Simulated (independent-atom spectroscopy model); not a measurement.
**X-ray reflectivity of ZnO / CaF₂ / HfO₂ / SiO₂**

Simulated: specular X-ray reflectivity by Parratt recursion with Névot-Croce roughness and Henke factors; no beam divergence or background; θ is the grazing angle of incidence, not 2θ. Photon energy 8047.8 eV; layers from the top.

```
layer  density (g/cm³)  thickness (nm)  roughness of its top (nm)
  ZnO             5.39            31.5                       0.66
 CaF₂             2.87            40.5                       0.44
 HfO₂             8.54            2.13                        0.6
 SiO₂              2.2       substrate                       0.26
```

(θ (°), log₁₀ R): (0.060, 0.00), (0.070, 0.00), (0.080, 0.00), (0.090, -0.01), (0.100, -0.01), (0.110, -0.01), (0.120, -0.01), (0.130, -0.01), (0.140, -0.01), (0.150, -0.01), (0.160, -0.01), (0.170, -0.01), (0.180, -0.01), (0.190, -0.01), (0.200, -0.01), (0.210, -0.02), (0.220, -0.02), (0.230, -0.02), (0.240, -0.02), (0.250, -0.02), (0.260, -0.03), (0.270, -0.03), (0.280, -0.03), (0.290, -0.04), (0.300, -0.06), (0.310, -0.07), (0.320, -0.13), (0.330, -0.33), (0.340, -0.86), (0.350, -0.92), (0.360, -1.27), (0.370, -0.82), (0.380, -0.61), (0.390, -0.71), (0.400, -1.20), (0.410, -2.24), (0.420, -1.39), (0.430, -1.33), (0.440, -1.93), (0.450, -1.97)

The reflectivity stays below one half from 0.33° on. Away from its ends the grid shows 2 minima deeper than 0.02 in log₁₀ R, and log₁₀ R is -2.0 at 0.45°.
